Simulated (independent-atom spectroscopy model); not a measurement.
**X-ray reflectivity of IrO₂ / GaN**

Model calculation of the specular X-ray reflectivity by Parratt recursion with Névot-Croce roughness and Henke factors; no beam divergence or background; θ is the grazing angle of incidence, not 2θ. Photon energy 8047.8 eV; layers from the top.

| layer | density (g/cm³) | thickness (nm) | roughness of its top (nm) |
| --- | --- | --- | --- |
| IrO₂ | 10.56 | 33.9 | 0.56 |
| GaN | 6.15 | substrate | 0.97 |

(θ (°), log₁₀ R): (0.080, -0.01), (0.110, -0.02), (0.140, -0.02), (0.170, -0.03), (0.200, -0.04), (0.230, -0.05), (0.260, -0.05), (0.290, -0.07), (0.320, -0.08), (0.350, -0.10), (0.380, -0.14), (0.410, -0.25), (0.440, -0.63), (0.470, -0.82), (0.500, -1.21), (0.530, -1.16), (0.560, -1.51), (0.590, -1.65), (0.620, -1.57), (0.650, -1.87), (0.680, -2.08), (0.710, -1.93), (0.740, -2.07), (0.770, -2.41), (0.800, -2.36), (0.830, -2.29), (0.860, -2.50), (0.890, -2.76), (0.920, -2.64), (0.950, -2.62), (0.980, -2.85), (1.010, -3.04), (1.040, -2.93), (1.070, -2.93), (1.100, -3.14), (1.130, -3.31), (1.160, -3.22), (1.190, -3.22), (1.220, -3.40), (1.250, -3.56), (1.280, -3.50), (1.310, -3.49), (1.340, -3.65), (1.370, -3.80), (1.400, -3.77), (1.430, -3.76), (1.460, -3.88), (1.490, -4.03), (1.520, -4.03), (1.550, -4.02), (1.580, -4.11), (1.610, -4.25), (1.640, -4.29), (1.670, -4.28), (1.700, -4.35), (1.730, -4.47), (1.760, -4.53), (1.790, -4.54), (1.820, -4.59), (1.850, -4.69)

The reflectivity stays below one half from 0.44° on. Away from its ends the grid shows 9 minima deeper than 0.02 in log₁₀ R, and log₁₀ R is -4.7 at 1.85°.
